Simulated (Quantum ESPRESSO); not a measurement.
pw.x input (Quantum ESPRESSO 7.5; PBEsol, PseudoDojo standard norm-conserving files, scalar-relativistic):

```
&CONTROL
  calculation = 'scf'
  pseudo_dir = './pseudo'
  outdir = './out'
  tprnfor = .true.
  tstress = .true.
/
&SYSTEM
  ibrav = 0
  nat = 8
  ntyp = 3
  ecutwfc = 86.0
  ecutrho = 344.0
  occupations = 'smearing'
  smearing = 'fd'
  degauss = 0.002
  nbnd = 60
/
&ELECTRONS
  conv_thr = 8e-10
/
ATOMIC_SPECIES
S 32.0600 S.upf
Se 78.9710 Se.upf
Sn 118.7100 Sn.upf
CELL_PARAMETERS angstrom
  4.094637355000   0.000000000000   0.000000000000
  0.000000000000   4.324006486000   0.000000000000
  0.000000000000   0.000000000000  11.361026663000
ATOMIC_POSITIONS crystal
S   0.500000000000   0.730145805300   0.648114631100
S   0.500000000000   0.269854194700   0.148114631100
Se   0.000000000000   0.769068650000   0.357854397500
Se   0.000000000000   0.230931350000   0.857854397500
Sn   0.000000000000   0.130275386100   0.616281865300
Sn   0.000000000000   0.869724613900   0.116281865300
Sn   0.500000000000   0.329152940000   0.377749106100
Sn   0.500000000000   0.670847060000   0.877749106100
K_POINTS automatic
8 6 4 0 0 0
```

End of the output:

```

[...]
     the Fermi energy is     9.3554 ev
!    total energy              =   -1158.04711395 Ry
     estimated scf accuracy    <          1.8E-10 Ry
     smearing contrib. (-TS)   =      -0.00000001 Ry
     internal energy E=F+TS    =   -1158.04711394 Ry
     The total energy is F=E-TS. E is the sum of the following terms:
     one-electron contribution =    -514.64406908 Ry
     hartree contribution      =     306.35159412 Ry
     xc contribution           =    -283.16896111 Ry
     ewald contribution        =    -666.58567788 Ry
     convergence has been achieved in  11 iterations
     Forces acting on atoms (cartesian axes, Ry/au):
     atom    1 type  1   force =     0.00000000    0.00162843    0.00095406
     atom    2 type  1   force =     0.00000000   -0.00162843    0.00095406
     atom    3 type  2   force =     0.00000000   -0.00009532   -0.00016119
     atom    4 type  2   force =     0.00000000    0.00009532   -0.00016119
     atom    5 type  3   force =     0.00000000   -0.00207699    0.00099820
     atom    6 type  3   force =     0.00000000    0.00207699    0.00099820
     atom    7 type  3   force =     0.00000000    0.00052346   -0.00179107
     atom    8 type  3   force =    -0.00000000   -0.00052346   -0.00179107
     Total force =     0.004978     Total SCF correction =     0.000131
     Computing stress (Cartesian axis) and pressure
          total   stress  (Ry/bohr**3)                   (kbar)     P=       -8.28
  -0.00005914   0.00000000   0.00000000           -8.70        0.00        0.00
   0.00000000  -0.00004759   0.00000000            0.00       -7.00        0.00
   0.00000000   0.00000000  -0.00006212            0.00        0.00       -9.14
```
In a gapped system the printed Fermi energy is only some level inside the gap.

Spin-orbit coupling is not included.

Geometry relaxed with PBE+D3(BJ).
